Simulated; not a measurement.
Strain response of SrMg

Level of theory: DFT r2SCAN, scalar-relativistic, plane waves, PAW. Run with 500 eV cutoff, 12×12×12 k-mesh, Gaussian smearing of 0.10 eV, no spin polarisation.

Reference structure (relaxed):

```yaml
crystal:
  lattice:
    - [4.20012, 0.00000, 0.00000]
    - [0.00000, 4.20012, 0.00000]
    - [0.00000, 0.00000, 4.20012]
  atoms:
    - { symbol: Sr, position: [0.50000, 0.50000, 0.50000] }
    - { symbol: Mg, position: [0.00000, 0.00000, 0.00000] }
```

Deformation: c alone is stretched, the rest of the cell is held and the atoms relax, all within the symmetry that the strain leaves. Energies are extrapolated to zero smearing. Stress is positive in compression, on the Cartesian axes of the cell above.

```csv
strain (%),ΔE (meV/atom),a (Å),b (Å),c (Å),σxx (GPa),σyy (GPa),σzz (GPa)
-3.0,2.3,4.200,4.200,4.074,0.54,0.54,0.76
-2.0,1.0,4.200,4.200,4.116,0.35,0.35,0.47
-1.0,0.2,4.200,4.200,4.158,0.15,0.15,0.21
+0.0,0.0,4.200,4.200,4.200,-0.03,-0.03,-0.03
+1.0,0.3,4.200,4.200,4.242,-0.22,-0.22,-0.27
+2.0,?,4.200,4.200,4.284,?,?,?
+3.0,?,4.200,4.200,4.326,?,?,?
```

(1) Fill in the row at +2.0 %.

(2) Fill in the row at +3.0 %.

Answers

(1) ΔE 1.2 meV/atom; σxx -0.39 GPa; σyy -0.39 GPa; σzz -0.50 GPa.

(2) ΔE 2.6 meV/atom; σxx -0.55 GPa; σyy -0.55 GPa; σzz -0.73 GPa.

Run times: 7 of the runs behind this (r2SCAN single point; inputs of 2 atoms) took 9.4 to 36 s of wall time each (median 24 s), on one thread of Arm Neoverse V1 or Arm Neoverse V2. Launch command: `dft run input.yaml --threads 1 --pin off --max-ram 2560MiB --backend cpu --events-out ev --progress --plain --runs-dir out`. The hosts were shared, so the times are rough. The program was a development build.
